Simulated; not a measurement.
**How far is this RuSeS from the hull?**

Computed with DFT PBE, scalar-relativistic, plane waves, PAW. Settings: cutoff 420 eV, Γ-centred meshes spaced at most about 0.3 Å⁻¹, and about 0.25 Å⁻¹ or finer for metals (2π included), Gaussian smearing. No spin polarisation.

Energies over the elements count from the elements' standard structures at the same level, with no fitted energy shifts.

These are static total energies at zero pressure. The reference forms of S and Se are held partly by dispersion forces, which this level lacks.

The competitors are the elements and 2 reference phases of this chemical system (from databases or known types: RuS2, RuSe2), relaxed at the same level; other known phases may be missing.

The candidate was reached from: Janus sheet of the SnS2 type. Only a and b repeat, and vacuum parts the sheet from its images along c.

```xyz
3
Lattice="3.5552 0.0000 0.0000 -1.7776 3.0789 0.0000 0.0000 0.0000 30.1258" Properties=species:S:1:pos:R:3 pbc="T T F"
Ru    0.0000    0.0000    8.7642
Se    1.7776    1.0263   10.3596
S     0.0000    2.0526    7.7862
```

Task: Into what would it decompose?

Result: Its formation energy is -0.166 eV/atom. The lowest competing mixture at this composition is this:

```tsv
phase	space group	source	share of atoms	ΔE_f (eV/atom)
RuS2	Pa-3 (No. 205)	Materials Project	0.5000	-0.564
RuSe2	Pa-3 (No. 205)	COD	0.5000	-0.416
```

The mixture lies at -0.490 eV/atom, and the candidate lies 0.32 eV/atom above it. The rivals are bulk phases, so the margin includes the cost of making a free sheet.
